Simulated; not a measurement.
In plane-wave PAW r²SCAN, Ge in the cubic phase (Fd-3m; Ge on 16d) relaxes to a = 7.497 Å.

Electronic character: metallic (no gap). Gap from r²SCAN with spin–orbit coupling: none (metallic).

An equation-of-state fit gives a bulk modulus of 49.6 GPa. The relaxed-ion elastic constants in GPa are C11 = 53.7, C12 = 46.4, C44 = 36.1. The elastic constants imply a Debye temperature near 207 K. The highest mode at Γ lies at 303 cm⁻¹.

The workflow started from an entry of the Crystallography Open Database (COD). Its sites differ from those of the usual phase in this space group: another stacking or structure type. The cell was relaxed with r²SCAN under the symmetry of its start; of distortions, only those at the zone centre were tested, and some modes there are weakly imaginary. The volume moved by 134 % from the start of the relaxation. As this level gives no gap, shear constants depend on the k-mesh and smearing (Fermi–Dirac, 0.1 eV here). As this level gives no gap, phonon frequencies hold no LO–TO term and depend on the k-mesh and smearing (Fermi–Dirac, 0.1 eV here). Scalar-relativistic: spin–orbit coupling is off unless named, which matters more the heavier the elements.

Potentials: the later of the program's two PAW sets.
